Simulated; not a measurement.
Starting cell, NaNbO₃ (cubic perovskite):

```
CELL_PARAMETERS angstrom
      7.88850     0.00000     0.00000
      3.94425     3.94425     0.00000
      3.94425     0.00000     3.94425
ATOMIC_POSITIONS crystal
  Na 0.00000 0.00000 0.00000
  Na 0.50000 0.00000 0.00000
  Nb 0.75000 0.50000 0.50000
  Nb 0.25000 0.50000 0.50000
  O  0.50000 0.50000 0.50000
  O  0.00000 0.50000 0.50000
  O  0.00000 0.50000 0.00000
  O  0.50000 0.50000 0.00000
  O  0.00000 0.00000 0.50000
  O  0.50000 0.00000 0.50000
```

The atoms are displaced by Q × the pattern below (from a DFPT mode at R = (0.5, 0.5, 0.5), largest move 1; Q in Å), at fixed cell. It is one choice among 3 degenerate patterns. (q is in reciprocal vectors of the primitive cell; the cell shown is doubled to hold the pattern.)

```json
[
 {"atom": "O7", "x": "0.000", "y": "1.000", "z": "0.000"},
 {"atom": "O8", "x": "0.000", "y": "-1.000", "z": "0.000"},
 {"atom": "O9", "x": "0.000", "y": "0.000", "z": "-1.000"},
 {"atom": "O10", "x": "0.000", "y": "0.000", "z": "1.000"}
]
```

Atoms not listed stay in place.

Method: PBEsol (plane waves to 420 eV, PAW, scalar-relativistic). k mesh 8×8×8 (Γ-centred), Fermi-Dirac smearing 0.05 eV. E stands for the smeared free energy. NaNbO3 is run without spin polarisation. NaNbO3 was relaxed with its symmetry unable to fall. This is a high-temperature form of NaNbO3. The zero of ΔE is the undisplaced structure.

```
Q (Å)   ΔE (meV/cell)
------  -------------
-0.660            805
-0.550            267
-0.440              4
-0.330            -78
-0.220       withheld
-0.110            -20
0.000               0
0.110             -20
0.220        withheld
0.330             -78
0.440               4
0.550             267
0.660             805
```

**Question.** Fit an even polynomial form (powers 2, 4, 6) to the given rows and predict ΔE at Q = -0.220.

**Answer.** Least squares on the 11 given rows: ΔE = (-1709)·Q² + (9503)·Q⁴ + (-3069)·Q⁶, in meV/cell with Q in Å; root-mean-square residual 0.6 meV/cell. At -0.220 the fit gives -61 meV/cell; the calculation gives -62 meV/cell, so the interpolation is off by 1 (+1.6 %). The quadratic term alone would give -83 meV/cell: it is negative, as the undisplaced cell is unstable along this move.

(For displaced atoms, the force is minus the slope of the energy, and its curvature is a force constant, which sets phonon frequencies.)
